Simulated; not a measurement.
Starting cell, Ti$_{3}$GeC$_{2}$ (space group P6_3/mmc):

```xyz
12
Lattice="3.0418 0.0000 0.0000 -1.5209 2.6343 0.0000 0.0000 0.0000 17.5337" Properties=species:S:1:pos:R:3 pbc="T T T"
Ti     1.5209     0.8781    15.2014
Ti     0.0000     1.7562     2.3323
Ti     0.0000     1.7562     6.4345
Ti     1.5209     0.8781    11.0991
Ti     0.0000     0.0000     0.0000
Ti     0.0000     0.0000     8.7668
Ge     0.0000     0.0000    13.1503
Ge     0.0000     0.0000     4.3834
C      1.5209     0.8781     7.5090
C      0.0000     1.7562    10.0247
C      0.0000     1.7562    16.2758
C      1.5209     0.8781     1.2579
```

The atoms are displaced by Q × the pattern below (from a DFPT mode at Γ, largest move 1; Q in Å), at fixed cell. It is one choice among 2 degenerate patterns.

```csv
atom,x,y,z
Ti1,0.000,0.383,0.000
Ti2,0.000,0.383,0.000
Ti3,0.000,0.383,0.000
Ti4,0.000,0.383,0.000
Ti5,0.000,0.538,0.000
Ti6,0.000,0.538,0.000
Ge7,0.000,-1.000,0.000
Ge8,0.000,-1.000,0.000
C9,0.000,0.423,0.000
C10,0.000,0.423,0.000
C11,0.000,0.423,0.000
C12,0.000,0.423,0.000
```

These are LDA (plane waves to 420 eV, PAW, scalar-relativistic) values and carry that method's errors. k mesh 14×14×3 (Γ-centred), Fermi-Dirac smearing 0.05 eV. With partly filled bands, energies and forces of such displacements shift with the k mesh and the smearing. This structure of Ti3GeC2 comes from the Materials Project and wasn't matched to a measured cell, so whether it has been observed is unchecked. Ti3GeC2 is run without spin polarisation. Ti3GeC2 was relaxed with its symmetry unable to fall.

At one point of the scan the forces (eV/Å) are:

```
atom     Fx      Fy      Fz
----  -----  ------  ------
Ti1   0.000   0.085   0.038
Ti2   0.000   0.144  -0.048
Ti3   0.000   0.144   0.048
Ti4   0.000   0.085  -0.038
Ti5   0.000   0.159   0.000
Ti6   0.000   0.159   0.000
Ge7   0.000  -0.386   0.000
Ge8   0.000  -0.506   0.000
C9    0.000   0.030   0.002
C10   0.000   0.028  -0.002
C11   0.000   0.028   0.002
C12   0.000   0.030  -0.002
```

**Question.** Which point is it?
(A) Q = -0.100 Å
(B) Q = -0.050 Å
(C) Q = -0.017 Å
(D) Q = -0.067 Å

**Answer.** A, Q = -0.100 Å

(A displaced cell: forces are minus the slopes of the energy, force constants its curvatures, and phonons follow from these.)
